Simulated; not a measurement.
SnO₂ (rutile), relaxed with PBE (plane waves, PAW): a = 4.8276 Å, b = 4.8276 Å, c = 3.2379 Å, α = 90.00°, β = 90.00°, γ = 90.00°.

* **gap (eV)**: 0.68
* **ΔH_f (eV/atom)**: -1.60
* **B₀ by P(V) fit (GPa)**: 165
* **electron conductivity mass (mₑ)**: 0.17

Task: The same phase is relaxed and computed with r²SCAN in the same code. What are the cell and these values now?

Result: a = b = 4.759 Å, c = 3.200 Å, α = β = γ = 90.00°.

* **gap (eV)**: 1.79
* **ΔH_f (eV/atom)**: -1.84
* **B₀ by P(V) fit (GPa)**: 200
* **electron conductivity mass (mₑ)**: 0.22

All cells were relaxed under the symmetry of their starts (and spin orders); stability against distortions was not tested throughout. Spin–orbit coupling is left out wherever it is not named.

Potentials: the earlier of the program's two PAW sets. The files were generated under PBE; for other functionals the program regenerates the frozen cores, and for LDA and PBEsol the local potential too.

The program is a plane-wave DFT code.

Formation energies count from the lowest solids of the elements computed at the same level, not from gases.
